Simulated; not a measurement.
Data:

AlNi:
```
CELL_PARAMETERS angstrom
      0.00000     2.89026     2.89026
      2.89026     0.00000     2.89026
      2.89026     2.89026     0.00000
ATOMIC_POSITIONS crystal
  Ni 0.00000 0.00000 0.00000
  Ni 0.25000 0.25000 0.25000
  Al 0.50000 0.50000 0.50000
  Al 0.75000 0.75000 0.75000
```

This is the PBEsol-relaxed structure.

Q: All from DFT-PBEsol with PAW potentials, unless another level is named. Give the density of states at the Fermi level.

A: 0.44 states/eV per atom (mean over ±0.08 eV).

Q: What about the formation energy from the elements (no fitted shifts)?

A: -0.34 eV/atom.

Space group Fd-3m. The start of the workflow was typed in or built on a structure type; neither database checked (COD, Materials Project) lists it. It is not the phase usual at ambient conditions (space group No. 221). The PBEsol relaxation kept the symmetry of its start. At this level the phase is mechanically unstable. The workflow began spin-polarised and lost its moments. The references are the lowest solids computed at this level, not always the standard phases.

Potentials: the earlier of the program's two PAW sets. The files were generated under PBE; for other functionals the program regenerates the frozen cores, and for LDA and PBEsol the local potential too.
